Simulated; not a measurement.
Simulated powder pattern, neutron, λ = 1.5401 Å (kinematic, ideal powder, no thermal factors, coherent scattering alone; the 30 strongest lines at most, above 1 %, up to 2θ = 90°):

| 2θ (°) | d (Å) | I/Imax (%) |
|---|---|---|
| 19.89 | 4.459 | 5.5 |
| 26.80 | 3.323 | 82 |
| 33.60 | 2.664 | 18 |
| 35.40 | 2.533 | 13 |
| 38.27 | 2.349 | 2.6 |
| 40.41 | 2.230 | 69 |
| 43.49 | 2.079 | 78 |
| 47.31 | 1.919 | 53 |
| 51.82 | 1.762 | 42 |
| 53.11 | 1.723 | 100 |
| 55.23 | 1.661 | 47 |
| 59.29 | 1.557 | 1.6 |
| 61.61 | 1.504 | 2.6 |
| 62.41 | 1.486 | 8.0 |
| 63.95 | 1.454 | 14 |
| 67.33 | 1.389 | 94 |
| 68.41 | 1.370 | 17 |
| 69.16 | 1.357 | 25 |
| 70.63 | 1.332 | 7.1 |
| 72.79 | 1.298 | 40 |
| 74.90 | 1.266 | 25 |
| 75.62 | 1.256 | 3.7 |
| 78.06 | 1.223 | 54 |
| 79.14 | 1.209 | 22 |
| 81.17 | 1.184 | 10 |
| 81.92 | 1.175 | 5.3 |
| 87.36 | 1.115 | 18 |
| 87.38 | 1.115 | 10 |
| 88.08 | 1.108 | 34 |
| 88.10 | 1.108 | 54 |

The pattern belongs to a structure relaxed with DFT-PBE with PAW potentials.

### Question
Pick the material that matches.
(A) Si2Mo, Fddd (Si on 16f, Mo on 8a)
(B) Y2Si, P-62m (Y on 3f, Y on 3g, Si on 1b, Si on 2c)
(C) Si, diamond
(D) HfSiO4, I4_1/amd (Hf on 4a, Si on 4b, O on 16h)

### Answer
D, HfSiO4, I4_1/amd (Hf on 4a, Si on 4b, O on 16h)

### Question
Give the lattice parameters.

### Answer
a = 6.645 Å, c = 6.014 Å.

The PBE relaxation kept the symmetry of its start. No spin polarisation was allowed. Scalar-relativistic: spin–orbit coupling is off unless named, which matters more the heavier the elements.

Potentials: the later of the program's two PAW sets.
